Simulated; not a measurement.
LaOF:
```
CELL_PARAMETERS angstrom
      2.02432     1.16874     6.74052
     -2.02432     1.16874     6.74052
      0.00000    -2.33749     6.74052
ATOMIC_POSITIONS crystal
  La 0.74186 0.74186 0.74186
  La 0.25814 0.25814 0.25814
  O  0.62277 0.62277 0.62277
  O  0.37723 0.37723 0.37723
  F  0.87064 0.87064 0.87064
  F  0.12936 0.12936 0.12936
```

Relaxed with r²SCAN. Special points in fractions of this cell's reciprocal vectors: Γ (0.000, 0.000, 0.000); T (0.500, 0.500, 0.500); H2 (0.813, 0.187, 0.500); H0 (0.500, -0.187, 0.187); L (0.500, 0.000, 0.000); S0 (0.343, -0.343, 0.000); S2 (0.657, 0.000, 0.343); F (0.500, 0.000, 0.500).

**Question.** List the band energies nearest the valence-band maximum at these points for r²SCAN (plane waves, PAW).

**Answer.** In eV from the valence-band maximum; about four levels below and three above (degenerate sets whole), none deeper than 8.9 eV; points with the same levels are listed once.

```csv
k,below,above
Γ,-1.39 -1.39 -1.22 -1.22 -0.45,5.10 5.80 5.86 5.86
T,-1.42 -1.42 -1.26 -1.26 -0.65,5.31 5.87 5.87
H2,-1.09 -1.02 -0.92 -0.01,4.68 5.44 5.73
L,-1.23 -0.62 -0.50 -0.42,4.98 5.46 5.69
S0,-1.11 -0.98 -0.96 0.00,4.67 5.44 5.73
F,-1.18 -1.17 -0.71 -0.57 -0.43,5.01 5.55 5.64
```

Space group R-3m. The workflow started from a Materials Project entry (that database holds measured and hypothetical structures alike); the Crystallography Open Database files this formula in space group No. 166, but the cells were not matched. Whether it is the stable phase at ambient conditions was not checked. The cell was relaxed with r²SCAN under the symmetry of its start; whether a distortion lowers the energy is not shown. Spin–orbit coupling is left out wherever it is not named.

Potentials: the later of the program's two PAW sets.
